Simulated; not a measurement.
## Ba2Cd3P4H2O16, one structure, two calculations

Cell: a measured structure from the Crystallography Open Database (COD) whose atoms were relaxed with PBE, the cell held.

Space group P2_1/c (No. 14); a = 8.0920, b = 9.1506, c = 9.8208 Å, β = 100.87°.

| site | Wyckoff | site symmetry | x | y | z |
| --- | --- | --- | --- | --- | --- |
| Ba | 4e | 1 | 0.0777 | 0.0203 | 0.2333 |
| Cd5 | 2d | -1 | 0.5000 | 0.0000 | 0.5000 |
| Cd7 | 4e | 1 | 0.6077 | 0.1392 | 0.1078 |
| H | 4e | 1 | 0.1080 | 0.1659 | 0.5817 |
| P15 | 4e | 1 | 0.3605 | 0.2977 | 0.2721 |
| P19 | 4e | 1 | 0.8566 | 0.2161 | 0.4478 |
| O23 | 4e | 1 | 0.3889 | 0.1343 | 0.3100 |
| O27 | 4e | 1 | 0.1678 | 0.3264 | 0.2295 |
| O31 | 4e | 1 | 0.4354 | 0.3996 | 0.3946 |
| O35 | 4e | 1 | 0.4448 | 0.3252 | 0.1448 |
| O39 | 4e | 1 | 0.8506 | 0.3777 | 0.4959 |
| O43 | 4e | 1 | 0.0478 | 0.1629 | 0.4778 |
| O47 | 4e | 1 | 0.7526 | 0.1220 | 0.5301 |
| O51 | 4e | 1 | 0.8116 | 0.2019 | 0.2894 |

One atom of each set is listed.

First run. The numbers come from a DFT calculation (PBE, plane waves and PAW, scalar-relativistic, 420 eV cutoff, Γ-centred 3×3×3 k-points, Fermi–Dirac smearing 0.02 eV).

```
site  V_zz (10²¹ V/m²)     η
  Ba             -5.16  0.90
 Cd5              3.47  0.70
 Cd7              8.35  0.75
   H              1.71  0.13
 P15             -0.29  0.72
 P19              2.67  0.18
 O23              8.83  0.20
 O27              8.48  0.13
 O31              8.87  0.89
 O35              9.11  0.74
 O39              7.84  0.30
 O43             10.33  0.86
 O47              8.73  0.25
 O51              9.07  0.17
```

Second run. The same atoms and settings, except that the cutoff is 350 eV.

(1) Given the first result, estimate the second.

Results:

(1) 

```
site   V_zz     η  change of V_zz
  Ba  -5.15  0.91           +0.01
 Cd5   3.45  0.70           -0.02
 Cd7   8.35  0.74            0.00
   H   1.73  0.13           +0.02
 P15  -0.29  0.71            0.00
 P19   2.66  0.18           -0.01
 O23   8.70  0.20           -0.13
 O27   8.36  0.12           -0.12
 O31   8.75  0.89           -0.12
 O35   8.98  0.74           -0.13
 O39   7.73  0.30           -0.11
 O43  10.18  0.86           -0.15
 O47   8.62  0.25           -0.11
 O51   8.94  0.17           -0.13
```

The largest change of V_zz is on O43, from 10.33 to 10.18. In per cent, |V_zz| changes by 0 on Ba, -1 to 0 on Cd, +1 on H, 0 on P, -1 on O (all sites that start above 0.5).

Without spin–orbit coupling (the program notes it for Ba and Cd) the gradients can shift by some per cent, and by up to a factor of two, as the program warns. The entry's hydrogen positions were far off; the other atoms hardly move on relaxation.

Time and hardware: of two timed runs behind this (inputs of 54 atoms), the shorter took 54 s of wall time and the longer 5.1 min, on 4 threads of Arm Neoverse V2. Launch command: `dft run input.yaml --threads 4 --pin off --max-ram 8192MiB --backend cpu --events-out ev --progress --plain --runs-dir out`. The hosts were shared, and the program was a development build.
